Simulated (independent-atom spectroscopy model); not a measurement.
## X-ray reflectivity of Au / MgF₂ / TiO₂ / Si

Simulated: specular X-ray reflectivity by Parratt recursion with Névot-Croce roughness and Henke factors; no beam divergence or background; θ is the grazing angle of incidence, not 2θ. Photon energy 8047.8 eV; layers from the top.

| layer | density (g/cm³) | thickness (nm) | roughness of its top (nm) |
| --- | --- | --- | --- |
| Au | 16.63 | 17.1 | 0.89 |
| MgF₂ | 3.13 | 33.1 | 0.52 |
| TiO₂ | 4.21 | 23.2 | 0.22 |
| Si | 2.33 | substrate | 0.7 |

(θ (°), log₁₀ R): (0.060, -0.01), (0.070, -0.01), (0.080, -0.02), (0.090, -0.02), (0.100, -0.02), (0.110, -0.02), (0.120, -0.02), (0.130, -0.03), (0.140, -0.03), (0.150, -0.03), (0.160, -0.03), (0.170, -0.03), (0.180, -0.04), (0.190, -0.04), (0.200, -0.04), (0.210, -0.04), (0.220, -0.05), (0.230, -0.05), (0.240, -0.05), (0.250, -0.05), (0.260, -0.06), (0.270, -0.06), (0.280, -0.06), (0.290, -0.07), (0.300, -0.07), (0.310, -0.07), (0.320, -0.08), (0.330, -0.08), (0.340, -0.09), (0.350, -0.09), (0.360, -0.10), (0.370, -0.10), (0.380, -0.11), (0.390, -0.11), (0.400, -0.12), (0.410, -0.13), (0.420, -0.14), (0.430, -0.15), (0.440, -0.16), (0.450, -0.17), (0.460, -0.19), (0.470, -0.21), (0.480, -0.23), (0.490, -0.26), (0.500, -0.30), (0.510, -0.34), (0.520, -0.41), (0.530, -0.49), (0.540, -0.61), (0.550, -0.78), (0.560, -0.96), (0.570, -1.10), (0.580, -1.19), (0.590, -1.22), (0.600, -1.18), (0.610, -1.10), (0.620, -1.05), (0.630, -1.05), (0.640, -1.08), (0.650, -1.12)

The reflectivity stays below one half from 0.51° on. Away from its ends the grid shows 1 minimum deeper than 0.02 in log₁₀ R, and log₁₀ R is -1.1 at 0.65°.
